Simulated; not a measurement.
A starting guess for MgO:

```yaml
crystal:
  lattice:
    - [0.00000, 2.11435, 2.11435]
    - [2.11435, 0.00000, 2.11435]
    - [2.11435, 2.11435, 0.00000]
  atoms:
    - { symbol: O, position: [0.00000, 0.00000, 0.00000] }
    - { symbol: Mg, position: [0.50000, 0.50000, 0.50000] }
```

Q: What pressure does DFT-PBE with PAW potentials find here?

A: 2.7 GPa.

Q: Cell and atoms are relaxed under the start's symmetry. What changes?

A: The volume grows by 1.8 % and the energy changes by -2 meV/atom; space group Fm-3m. Structure at the end of this first relaxation, on a 10×10×10 k-mesh:
```yaml
crystal:
  lattice:
    - [0.00000, 2.12685, 2.12685]
    - [2.12685, 0.00000, 2.12685]
    - [2.12685, 2.12685, 0.00000]
  atoms:
    - { symbol: O, position: [0.00000, 0.00000, 0.00000] }
    - { symbol: Mg, position: [0.50000, 0.50000, 0.50000] }
```

The PBE relaxation kept the symmetry of its start.

Potentials: the later of the program's two PAW sets.
